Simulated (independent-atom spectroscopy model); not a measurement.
**Data sheet for Cs₂SnAu₂S₄ from an independent-atom model**

Density 5.037 g/cm³ (from a DFT-relaxed cell); formula mass 907 g/mol; mass fractions Cs 29.3 %, Sn 13.1 %, Au 43.5 %, S 14.1 %.

**Photoelectron survey.** Peak areas are calculated for a homogeneous solid (computed cross sections, dipole angular factors, TPP-2M paths, tabulated binding energies of the elements, no chemical shifts). The TPP-2M gap parameter is set to 0, which shortens the paths if the solid is an insulator. Listed are full shells bound by more than 14 eV, with kinetic energy above 150 eV and area above 1 % of the strongest (a doublet is listed only if both partners pass the cuts on binding and kinetic energy, and then whole if its stronger partner passes 1 %); Auger lines and the 2s levels of N, O and F are left out, and shallow levels are bands in real solids.

Conditions: photon energy 1486.7 eV, 54.7° between source and analyser.

```tsv
binding energy (eV)	assignment	relative intensity
22.7	Cs 5s	1.3
23.9	Sn 4d5/2	5.5
24.9	Sn 4d3/2	3.9
57.2	Au 5p3/2	7.6
74.2	Au 5p1/2	3.2
77.5	Cs 4d5/2	21.1
79.8	Cs 4d3/2	14.6
83.6	Sn 4p	9.0
83.9	Au 4f7/2	64.6
87.6	Au 4f5/2	50.7
107.2	Au 5s	3.2
137.1	Sn 4s	2.6
161.3	Cs 4p3/2	16.6
162.5	S 2p3/2	14.3
163.6	S 2p1/2	7.3
172.4	Cs 4p1/2	8.1
230.9	S 2s	18.0
232.3	Cs 4s	6.7
335.1	Au 4d5/2	68.8
353.2	Au 4d3/2	46.6
484.9	Sn 3d5/2	38.0
493.2	Sn 3d3/2	26.1
546.3	Au 4p3/2	29.9
642.7	Au 4p1/2	10.0
714.6	Sn 3p3/2	20.4
726.6	Cs 3d5/2	100.0
740.5	Cs 3d3/2	68.2
756.5	Sn 3p1/2	9.6
762.1	Au 4s	8.1
884.7	Sn 3s	6.0
1003.0	Cs 3p3/2	35.9
1071.0	Cs 3p1/2	15.0
1211.0	Cs 3s	8.0
```

**Electron-excited X-ray lines.** Simulated for a thin foil from relativistic binary-encounter-Bethe cross sections with tabulated yields, Coster-Kronig feeding and branching; no absorption or detector response. Only a fixed set of main lines is modelled (Kα, Kβ; from Sc Lℓ, Lη, Lα, Lβ1-4,6,15, Lγ1-3; from Gd Mα and Mβ, which are rough), and Siegbahn partners within 80 eV are merged at their weighted mean. Lines under 0.5 % are left out.

Conditions: 200 keV beam, spectrum up to 10 keV.

Peaks as energy (keV) (assignment, relative intensity): 2.121 (Au Mα1,2, 83.3), 2.203 (Au Mβ, 44.7), 2.307 (S Kα1,2, 100.0), 2.464 (S Kβ1,3, 6.2), 3.045 (Sn Lℓ, 0.98), 3.443 (Sn Lα1,2, 26.3), 3.663 (Sn Lβ1, 11.1), 3.734 (Sn Lβ3,4, 4.6), 3.795 (Cs Lℓ, 1.9), 3.905 (Sn Lβ2,15, 3.1), 4.132 (Sn Lγ1, 1.3), 4.142 (Cs Lη, 0.62), 4.285 (Cs Lα1,2, 49.7), 4.376 (Sn Lγ2,3, 0.92), 4.620 (Cs Lβ1, 22.2), 4.690 (Cs Lβ3,4, 8.8), 4.935 (Cs Lβ2,15, 7.6), 5.281 (Cs Lγ1, 3.4), 5.549 (Cs Lγ2,3, 2.0), 8.494 (Au Lℓ, 2.8), 9.628 (Au Lα2, 5.6), 9.713 (Au Lα1, 49.6).

**X-ray optical constants.** Computed refractive index n = 1 − δ + iβ (Henke tables, independent atoms, no near-edge structure). The attenuation length counts photoabsorption alone, and no critical angle is given where β exceeds 0.3 δ.

| hν (eV) | δ | β | attenuation length (μm) | critical angle (°) |
| --- | --- | --- | --- | --- |
| 55.2 | 3.987e-02 | 3.751e-02 | 0.0477 | – |
| 90.1 | 1.595e-02 | 2.851e-02 | 0.0384 | – |
| 91.84 | 1.667e-02 | 2.912e-02 | 0.0369 | – |
| 122 | 2.441e-02 | 1.385e-02 | 0.0584 | – |
| 277 | 3.780e-03 | 2.900e-03 | 0.123 | – |
| 524.9 | 1.409e-03 | 9.561e-04 | 0.197 | – |
| 7350 | 1.592e-05 | 1.961e-06 | 6.84 | 0.323 |
| 8047.8 | 1.331e-05 | 1.411e-06 | 8.69 | 0.296 |
| 9251.7 | 1.006e-05 | 8.473e-07 | 12.6 | 0.257 |
| 12398.4 | 5.496e-06 | 4.592e-07 | 17.3 | 0.190 |

The total electron density is 1.28 per Å³.

**X-ray fluorescence.** Simulated primary fluorescence of a thick homogeneous sample (Sherman equation, xraylib cascade cross sections); no secondary enhancement or detector response. Only a fixed set of main lines is modelled (Kα, Kβ; from Sc Lℓ, Lη, Lα, Lβ1-4,6,15, Lγ1-3; from Gd Mα and Mβ, which are rough), and Siegbahn partners within 80 eV are merged at their weighted mean. Lines under 1 keV or 0.3 % are left out.

Conditions: 15 keV photons, incidence 45°, take-off 45° from the surface.

```
energy (keV)  assignment  relative intensity  depth (μm)
       2.121    Au Mα1,2                 2.7         1.1
       2.203       Au Mβ                 1.7         1.1
       3.443    Sn Lα1,2                0.41         1.2
       4.285    Cs Lα1,2                 2.1         1.7
       4.620      Cs Lβ1                 1.4         1.9
       4.690    Cs Lβ3,4                0.79         2.0
       4.935   Cs Lβ2,15                0.42         2.2
       8.494       Au Lℓ                 4.5         4.8
       9.628      Au Lα2                11.2         5.9
       9.713      Au Lα1               100.0         5.9
      10.309       Au Lη                 1.8         6.5
      11.160      Au Lβ6                 1.7         7.2
      11.205      Au Lβ4                 6.1         7.3
      11.443      Au Lβ1                77.7         7.5
      11.583   Au Lβ2,15                26.5         7.6
      11.610      Au Lβ3                 7.3         7.6
      13.382      Au Lγ1                15.0         7.3
      13.709      Au Lγ2                 1.6         7.5
      13.807      Au Lγ3                 1.8         6.8
```

The depth is the 1/e sampling depth of each line in this geometry.
